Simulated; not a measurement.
Relaxed-ion elastic tensor of HfO2 in space group Pbca (No. 61; Hf on 8c, O on 8c, O on 8c) in GPa (Voigt order), PBEsol in a plane-wave PAW code; density 10.64 g/cm³, 10.95 Å³ per atom.

```
 387   134   140   0.0   0.0   0.0
 134   373   172   0.0   0.0   0.0
 140   172   451   0.0   0.0   0.0
 0.0   0.0   0.0   135   0.0   0.0
 0.0   0.0   0.0   0.0   104   0.0
 0.0   0.0   0.0   0.0   0.0  99.6
```

Question: Is the crystal mechanically stable?

Answer: Yes: the smallest eigenvalue of C is 99.6 GPa.

Question: Work out the Voigt, Reuss and Hill averages.

Answer: K_V = 234, K_R = 232, K_H = 233; G_V = 119, G_R = 116, G_H = 117 GPa.

Question: Give Young's modulus, Poisson's ratio, Pugh's ratio and the universal anisotropy index.

Answer: E = 9KG/(3K + G) = 302 GPa; ν = 0.28; K/G = 1.98 (ductile by the Pugh limit of 1.75); A_U = 5G_V/G_R + K_V/K_R − 6 = 0.11.

Question: Estimate the sound speeds and the Debye temperature.

Answer: v_l = √((K + 4G/3)/ρ) = 6050 m/s, v_t = √(G/ρ) = 3320 m/s, mean 3700 m/s; Θ = (h/k)(3n/4πV)^(1/3) v_m = 496 K.

Question: Solve the Christoffel equation for the three sound speeds along x, y, z.

Answer: Eigenvalues of C_ijkl n_j n_l equal ρv². In km/s, slowest first: x 3.06, 3.12, 6.03; y 3.06, 3.56, 5.92; z 3.12, 3.56, 6.51.

Question: How much does each axis shrink under pressure?

Answer: Linear compressibilities β_i = Σ_j S_ij (j = 1 to 3): x 1.6, y 1.6, z 1.1 per TPa.

The workflow started from a Materials Project entry (that database holds measured and hypothetical structures alike); the Crystallography Open Database files this formula in space group No. 61, but the cells were not matched. It is not the phase usual at ambient conditions (space group No. 14, 29). The PBEsol relaxation kept the symmetry of its start; its stability against distortions is not shown here. The run is not spin-polarised. Spin–orbit coupling is left out wherever it is not named.

Potentials: the later of the program's two PAW sets.
